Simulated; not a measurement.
Si2MoN4 (P6_3/mmc), relaxed with PBE+D3(BJ) (plane waves, PAW): a = 2.892 Å, b = 2.892 Å, c = 20.666 Å, α = 90.00°, β = 90.00°, γ = 120.00°.

| Quantity | Result |
|---|---|
| gap (eV) | 1.72 |
| ΔH_f (eV/atom) | -0.97 |

Question: The same phase is relaxed and computed with r²SCAN+D4 in the same code. What are the cell and these values now?

Answer: a = b = 2.8871 Å, c = 20.8320 Å, α = β = 90.00°, γ = 120.00°.

- gap (eV) = 1.84
- ΔH_f (eV/atom) = -1.13

Typed or built starts, not in the databases checked: Si2MoN4, P6_3/mmc (Mo on 2c, N on 4f, Si on 4f, N on 4e). Began spin-polarised and lost the moments: Si2MoN4, P6_3/mmc (Mo on 2c, N on 4f, Si on 4f, N on 4e) with PBE+D3(BJ); Si2MoN4, P6_3/mmc (Mo on 2c, N on 4f, Si on 4f, N on 4e) with r²SCAN+D4. All cells were relaxed under the symmetry of their starts (and spin orders); stability against distortions was not tested throughout. Scalar-relativistic: spin–orbit coupling is off unless named, which matters more the heavier the elements.

Potentials: the later of the program's two PAW sets.

The program is a plane-wave DFT code.

Formation energies count from the lowest solids of the elements computed at the same level, not from gases.
